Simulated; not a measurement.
An ordered 4-atom cell of Li2IF on the rocksalt lattice (R-3m), relaxed with r2SCAN, was run in a plane-wave code under altered settings. All numbers are computed, without spin polarisation but where a row says otherwise.

```
CELL_PARAMETERS angstrom
1.88595 1.08886 5.72517
-1.88595 1.08886 5.72517
0.00000 -2.17771 5.72517
ATOMIC_POSITIONS crystal
F 0.00000 0.00000 0.00000
I 0.50000 0.50000 0.50000
Li 0.27200 0.27200 0.27200
Li 0.72800 0.72800 0.72800
```

The base run's other keys:
```yaml
kpoints:
  mp_grid: { grid: [4, 4, 4] }
hamiltonian:
  xc: hse06
scf:
  occupations: { method: fixed }
  n_extra_bands: 5
```

It takes 12 iterations with 1399 plane waves at 420 eV and 13 k points, and leaves a mean stress of -0.05 GPa. The gap over this mesh is 3.022 eV.

Outcomes, with energy and stress as changes against the base:
```tsv
setting	outcome	ΔF (meV/atom)	Δ mean stress (GPa)	gap on the mesh (eV)	iterations
PBE hybrid, exx coeff 0.3, omega 0.2078 1/Å	converged	–	-0.1	3.226	15
PBE hybrid, exx coeff 0.75, omega 0.1 1/Å	converged	–	-1.4	6.124	20
basis.ecutrho_ratio: 2	converged, warned	+2.6	+0.2	3.022	12
basis.ecutwfc: 300	converged, warned	+163	0.0	3.016	15
```
A dash marks a value that wasn't obtained or can't be compared. Stress is positive in compression.

- PBE hybrid, exx coeff 0.3, omega 0.2078 1/Å. That is 30 % exact exchange, screened with ω = 0.2078 1/Å, against HSE06's 25 % screened at 0.208 1/Å. The mean stress moves by -0.1 GPa and the gap on the mesh by +0.204 eV (to 3.226). Totals of different functionals aren't comparable.
- PBE hybrid, exx coeff 0.75, omega 0.1 1/Å. That is 75 % exact exchange, screened with ω = 0.1 1/Å, against HSE06's 25 % screened at 0.208 1/Å. The mean stress moves by -1.4 GPa and the gap on the mesh by +3.102 eV (to 6.124). Totals of different functionals aren't comparable. The program warns that on this mesh the truncation of the exchange isn't bounded, so part of the change can be an error of the mesh.
- basis.ecutrho_ratio: 2. The free energy moves by +2.6 meV an atom, the mean stress by +0.2 GPa and the gap on the mesh by 0.000 eV (to 3.022). A density grid this coarse aliases the density, so the change is an error. Warned: cutoff below recommended.
- basis.ecutwfc: 300. 827 plane waves in place of 1399. The free energy moves by +163 meV an atom, the mean stress by 0.0 GPa and the gap on the mesh by -0.006 eV (to 3.016). The basis is too small: these are errors of the cutoff. Warned: cutoff below recommended.

Spin-orbit coupling is left out, which matters wherever the heavy atoms make up the band edges.

The program warns that its thresholds are loose for a hybrid's stress.

The meshes of the hybrids are coarse, so their gaps aren't converged to the digits shown.

Cost: 5 timed runs behind this (inputs of 4 atoms) took 8.7 to 17 s of wall time each (median 14 s), on 4 threads (processor not recorded). Of these: HSE06 single point, 14 s. Launch command: `dft run input.yaml --threads 4 --pin off --max-ram 3686MiB --backend cpu --events-out ev --progress --plain --runs-dir out`. The program was a development build.
